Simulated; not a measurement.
## FrI in the CsCl-type structure

Level of theory: DFT, PBEsol, scalar-relativistic, no spin polarisation; plane waves to 600 eV with PAW datasets, Γ-centred 6×6×6 mesh, 0.05 eV Gaussian smearing; PAW files: the program's generated set soft_2.

```
CELL_PARAMETERS angstrom
4.72213 0.00000 0.00000
0.00000 4.72213 0.00000
0.00000 0.00000 4.72213
ATOMIC_POSITIONS crystal
Fr 0.00000 0.00000 0.00000
I 0.50000 0.50000 0.50000
```

The start was a prototype's sites filled with these elements, not a measured cell.

The pressure at this geometry is -0.9 GPa.

Question: Which orbitals make up the states within about 0.6 eV of each band edge?

Answer: Valence edge: I 5p 98 %. Conduction edge: Fr 7s 78 %, I 5s 15 %. Shares are among the projected shells; the gap is 3.16 eV.

Density of states (tetrahedra, averaged over 0.3 eV; states/eV per cell of 2 atoms; energy in eV from the Fermi level; projections on Löwdin-orthogonalised atomic orbitals, summed over sites):

```tsv
E	total	I 5p	Fr 7s	Fr 6p	I 5s
-3.10	0.0	0.0	0.0	0.0	0.0
-2.80	0.8	0.6	0.1	0.0	0.0
-2.50	5.7	5.1	0.4	0.1	0.0
-2.20	4.4	4.1	0.1	0.1	0.0
-1.90	5.5	5.3	0.0	0.1	0.0
-1.60	3.6	3.5	0.0	0.0	0.0
-1.30	0.0	0.0	0.0	0.0	0.0
-1.00	0.0	0.0	0.0	0.0	0.0
-0.70	0.0	0.0	0.0	0.0	0.0
-0.40	0.0	0.0	0.0	0.0	0.0
-0.10	0.0	0.0	0.0	0.0	0.0
0.20	0.0	0.0	0.0	0.0	0.0
0.50	0.0	0.0	0.0	0.0	0.0
0.80	0.0	0.0	0.0	0.0	0.0
1.10	0.0	0.0	0.0	0.0	0.0
1.40	0.0	0.0	0.0	0.0	0.0
1.70	0.0	0.0	0.0	0.0	0.0
2.00	0.1	0.0	0.1	0.0	0.0
2.30	0.1	0.0	0.1	0.0	0.0
2.60	0.3	0.0	0.2	0.0	0.0
2.90	1.1	0.1	0.5	0.0	0.0
3.20	2.2	0.1	0.9	0.0	0.0
3.50	3.2	0.2	1.0	0.0	0.0
3.80	3.2	0.1	0.5	0.0	0.0
4.10	2.6	0.1	0.4	0.0	0.0
```

Formal charges Fr⁺, I⁻ balance and leave closed shells on every ion, so a band insulator is expected, and the gap is 3.16 eV.

The lowest excitation takes an electron from I back to Fr, as in ionic insulators.

Kohn–Sham gaps of semilocal functionals lie under measured ones, often by a third or more. These numbers lack spin–orbit coupling.

The PBEsol single point behind this (2 atoms in its input) took 23 s (wall time) on 4 threads (processor not recorded). The command was `dft run input.yaml --threads 4 --pin off --max-ram 4096MiB --backend cpu --events-out ev --progress --plain --runs-dir out`. The program was a development build.
